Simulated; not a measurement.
ZnGeP$_{2}$:
```cif
data_Ge4P8Zn4
_chemical_formula_sum 'Ge4 Zn4 P8'
_space_group_name_H-M_alt 'I-42d'
_space_group_IT_number 122
_space_group_name_Hall 'I -4 2bw'
_cell_length_a 5.44676
_cell_length_b 5.44676
_cell_length_c 10.73057
_cell_angle_alpha 90.000
_cell_angle_beta 90.000
_cell_angle_gamma 90.000
loop_
_atom_site_label
_atom_site_type_symbol
_atom_site_symmetry_multiplicity
_atom_site_Wyckoff_symbol
_atom_site_fract_x
_atom_site_fract_y
_atom_site_fract_z
_atom_site_occupancy
Ge1 Ge 4 b 0.00000 0.00000 0.50000 1
Zn1 Zn 4 a 0.00000 0.00000 0.00000 1
P1 P 8 d 0.25419 0.25000 0.12500 1
```
(The calculation used a cell of 8 atoms; values per cell refer to that cell.)

Relaxed with r²SCAN. DFT-r²SCAN with PAW potentials gives a gap of 1.43 eV.

**Question.** What gap does HSE06 give on the same cell (PAW)?

**Answer.** 1.89 eV, 0.46 eV more. The hybrid was solved on a coarser mesh and at special points; its gap is the smallest among all of these.

```
k   v1 r²SCAN  c1 r²SCAN  v1 HSE06  c1 HSE06
--  ---------  ---------  --------  --------
Γ        0.00       1.63         ?         ?
M       -1.42       1.49         ?         ?
X       -0.78       1.55     -0.83      2.06
P       -1.15       2.16     -1.20      2.68
N       -1.00       2.69         ?         ?
S0      -0.88       1.66         ?         ?
R       -1.12       1.93     -1.17      2.44
```

**Question.** Top valence (v1) and lowest conduction level (c1) in eV from each method's valence maximum (which need not be a listed point): supply the withheld HSE06 values.

**Answer.** 
- Γ, v1 HSE06: 0.00
- Γ, c1 HSE06: 2.04
- M, v1 HSE06: -1.49
- M, c1 HSE06: 1.97
- S0, v1 HSE06: -0.93
- S0, c1 HSE06: 2.15
- N, v1 HSE06: -1.05
- N, c1 HSE06: 3.27

Cost on shared cores: the r²SCAN run (SCF on a 7×7×7 mesh, then bands and DOS) about 7 core-minutes (a rough figure), the HSE06 run (SCF on 4×4×4, then a few points) about 12 core-minutes (a rough figure); the tasks are unlike.

Symmetry was held in the r²SCAN relaxation; of distortions, only those at the zone centre were tested. Spin–orbit coupling is left out wherever it is not named.

Potentials: the later of the program's two PAW sets.
